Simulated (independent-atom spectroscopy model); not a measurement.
Calculated for a thin film: kinematic factor at the mean atomic weight, Rutherford cross section in the laboratory frame with L'Ecuyer screening, area = atoms × cross section. Energy loss, isotope splitting and nuclear resonances are left out, resolution is ideal, and atoms about as light as the ion give no peak. Conditions: 0.2 MeV ¹H ions, scattering angle 170°.

Q: Which composition gives this spectrum?

```
energy (keV)  relative intensity
       188.9                16.4
       191.1                12.2
       196.0               100.0
```

In this model the signal per atom, relative to the largest, is 0.164 for the peak at 188.9, 0.244 for the peak at 191.1, 1.00 for the peak at 196.0.

A. SrGa₂Au₂
B. Sr₂Ga₂Au
C. SrGa₄Au₃
D. Sr₂Ga₃Au₆

A: A. Assignments: 188.9 Ga, 191.1 Sr, 196.0 Au. Intensity over signal per atom gives Ga 16.4/0.164 ≈ 100, Sr 12.2/0.244 ≈ 50, Au 100.0/1.00 ≈ 100, in the ratio 2 : 1 : 2.
